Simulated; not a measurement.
BAs:
```
CELL_PARAMETERS angstrom
      0.00000     2.38389     2.38389
      2.38389     0.00000     2.38389
      2.38389     2.38389     0.00000
ATOMIC_POSITIONS crystal
  B  0.75000 0.75000 0.75000
  As 0.00000 0.00000 0.00000
```

Relaxed with PBEsol.

### Question
Give the optical modes at the zone centre with their infrared activity from DFPT, plane-wave PAW PBEsol.

### Answer
Transverse frequencies, without the LO–TO term; a row sums one degenerate level.

```tsv
ω (cm⁻¹)	degeneracy	IR ((D/Å)²/amu)	activity	symmetry
690	3	1.75	IR	T2
```

### Question
How high does the top mode go among those that the LO–TO term moves?

### Answer
694 cm⁻¹ for q along x.

Space group F-43m (zinc blende). The cell was relaxed with PBEsol under the symmetry of its start.

Potentials: the earlier of the program's two PAW sets. The files were generated under PBE; for other functionals the program regenerates the frozen cores, and for LDA and PBEsol the local potential too.
